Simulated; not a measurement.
**Data sheet: Co$_{3}$W (DFT)**

Co₃W:
```yaml
crystal:
  lattice:
    - [5.04594, 0.00000, 0.00000]
    - [-2.52297, 4.36992, 0.00000]
    - [0.00000, 0.00000, 4.04463]
  atoms:
    - { symbol: Co, position: [0.83827, 0.67654, 0.25000] }
    - { symbol: Co, position: [0.16173, 0.32346, 0.75000] }
    - { symbol: Co, position: [0.16173, 0.83827, 0.75000] }
    - { symbol: Co, position: [0.83827, 0.16173, 0.25000] }
    - { symbol: Co, position: [0.32346, 0.16173, 0.25000] }
    - { symbol: Co, position: [0.67654, 0.83827, 0.75000] }
    - { symbol: W, position: [0.33333, 0.66667, 0.25000] }
    - { symbol: W, position: [0.66667, 0.33333, 0.75000] }
```
The run is spin-polarised; directions of the spins, atom by atom: ↓ ↓ ↓ ↓ ↓ ↓ 0 0.

Space group P6_3/mmc (No. 194); conventional cell a = 5.0459 Å, b = 5.0459 Å, c = 4.0446 Å, α = 90.00°, β = 90.00°, γ = 120.00°.

Method: the unnamed program at the PBEsol level (PAW). Structure relaxed to zero pressure with the same functional. Other levels are named where they apply.

### Cell and energy

- Volume per atom = 11.15 Å³
- Density = 13.43 g/cm³
- Formation energy from the elements (no fitted shifts) = -0.14 eV/atom

### Electronic structure

- Electronic character = metallic (no gap)
- Density of states at the Fermi level = 0.74 states/eV per atom (mean over ±0.08 eV)

### Magnetism

- Magnetic order: ferromagnetic (all Co moments parallel)
- Net moment: 0.19 μB per atom

### Mechanics

- Bulk modulus (Birch–Murnaghan fit) = 306 GPa
- Pressure derivative B′ = 4.5
- Mechanical stability = stable (all eigenvalues of C positive)
- Hill bulk and shear moduli = 310 and 156 GPa
- Young's modulus = 401 GPa
- Poisson's ratio = 0.28
- Debye temperature from the elastic constants = 507 K

The workflow started from a Materials Project entry (that database holds measured and hypothetical structures alike); the Crystallography Open Database files this formula in space group No. 194, but the cells were not matched. Whether it is the stable phase at ambient conditions was not checked. Symmetry was held in the PBEsol relaxation; whether a distortion lowers the energy is not shown. Spin order of the final state: ferromagnetic, the only order run, not a proven ground state. As this level gives no gap, shear constants depend on the k-mesh and smearing (Fermi–Dirac, 0.1 eV here). Axis ratios of metals converge slowly with the k-mesh, so a and c are less sure than the volume. The references are the lowest solids computed at this level, not always the standard phases. Spin–orbit coupling is left out wherever it is not named.

Potentials: the later of the program's two PAW sets.
